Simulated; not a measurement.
TaNF and its competing phases

Level of theory: DFT PBE, scalar-relativistic, plane waves, PAW. Settings: cutoff 420 eV, Γ-centred meshes spaced at most about 0.3 Å⁻¹, and about 0.25 Å⁻¹ or finer for metals (2π included), Gaussian smearing. No spin polarisation.

The zero of energy is the elements' standard structures at the same level (F₂, N₂ as molecules); no fitted shifts are applied.

These are static total energies at zero pressure. Weakly bound directions are ill-defined at this level, which has no dispersion term (TaF5 C2/m). These runs have no spin–orbit coupling, which can matter for Ta.

The competitors are the elements and 6 reference phases of this chemical system (from databases or known types: Ta2N, Ta3N5, Ta5N6, TaF3, TaF5, TaN), relaxed at the same level; other known phases may be missing.

The candidate was reached from: FeOF type, changed on relaxing. Only a and b repeat, and vacuum parts the sheet from its images along c.

```
Ta N F
1.0
     3.16851    0.00000    0.00000
     0.00000    4.18916    0.00000
     0.00000    0.00000   34.85063
Ta N F
2 2 2
Cartesian
  0.7921 3.1419 10.6727
  2.3764 1.0473 9.3273
  2.3764 3.1419 9.2780
  0.7921 1.0473 10.7220
  2.3764 3.1419 12.1024
  0.7921 1.0473 7.8975
```

The lowest competing mixture at this composition:

```
phase      space group             source  share of atoms  ΔE_f (eV/atom)
 TaF5    C2/m (No. 12)  Materials Project          0.4000          -3.235
  TaN  P-62m (No. 189)  Materials Project          0.3333          -1.164
Ta3N5    Cmcm (No. 63)  Materials Project          0.2667          -1.039
```

Problem. What are the hull's energy here, the candidate's formation energy and its margin?

Solution. The hull lies at -1.959 eV/atom, the weighted sum of the last column. The candidate has -1.795 eV/atom, which is 164 meV/atom above it. The rivals are bulk phases, so the margin includes the cost of making a free sheet. Whether it is a true minimum wasn't tested by phonons.
